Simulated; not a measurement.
NaTl$_{3}$F$_{6}$ in space group Fm-3m (No. 225; Na on 4a, Tl on 8c, Tl on 4b, F on 24e) at seven volumes, plane-wave PAW r²SCAN, atoms relaxed at each in a fixed cubic cell. One row is withheld.

```json
[
 {"V (Å³/atom)": "15.359", "P (GPa)": "5.71", "gap on the k-mesh (eV)": "3.94"},
 {"V (Å³/atom)": "15.865", "P (GPa)": "3.42", "gap on the k-mesh (eV)": "3.98"},
 {"V (Å³/atom)": "16.371", "P (GPa)": "1.54", "gap on the k-mesh (eV)": "4.01"},
 {"V (Å³/atom)": "16.878", "P (GPa)": "0.00", "gap on the k-mesh (eV)": "4.05"},
 {"V (Å³/atom)": "17.384", "P (GPa)": "-1.25", "gap on the k-mesh (eV)": "4.09"},
 {"V (Å³/atom)": "17.890", "P (GPa)": "?", "gap on the k-mesh (eV)": "?"},
 {"V (Å³/atom)": "18.396", "P (GPa)": "-3.11", "gap on the k-mesh (eV)": "4.15"}
]
```

**Question.** Fit the shown pressures and predict the withheld one.

**Answer.** P = (3/2)B₀(x^(7/2) − x^(5/2))[1 + (3/4)(B′ − 4)(x − 1)] with x = (V₀/V)^(2/3). Least squares on the six rows gives V₀ = 16.879 Å³/atom, B₀ = 46.2 GPa, B′ = 5.72. At V = 17.890, x = 0.9620 and P = -2.28 GPa. The run itself gave -2.28 GPa.

**Question.** Do the same for the gap.

**Answer.** A parabola in y = ln(V/V₀) gives E_g = 4.05 + (1.2)y + (0)y² eV; at y = 0.0582 that is 4.12 eV. The run gave 4.12 eV.

The workflow started from a Materials Project entry (that database holds measured and hypothetical structures alike); the Crystallography Open Database copy checked does not list it. Its standing as an ambient phase is unchecked. The cell was relaxed with r²SCAN under the symmetry of its start; whether a distortion lowers the energy is not shown. Spin–orbit coupling is left out wherever it is not named.

Potentials: the later of the program's two PAW sets.
